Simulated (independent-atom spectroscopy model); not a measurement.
Simulated ion backscattering from a thin film (Rutherford cross sections with L'Ecuyer screening, mean atomic weights, no energy loss or resonances); ideal resolution, and atoms about as light as the ion give no peak. Conditions: 1.5 MeV ⁴He ions, scattering angle 165°.

Task: Which composition gives this spectrum?

| energy (keV) | relative intensity |
| --- | --- |
| 916 | 10.0 |
| 1341 | 100.0 |

In this model the signal per atom, relative to the largest, is 0.0749 for the peak at 916, 1.00 for the peak at 1341.

A. CeS
B. Ce₃S₄
C. Ce₂S₅
D. CeS₂

Result: B. Assignments: 916 S, 1341 Ce. Intensity over signal per atom gives S 10.0/0.0749 ≈ 130, Ce 100.0/1.00 ≈ 100, in the ratio 4 : 3.
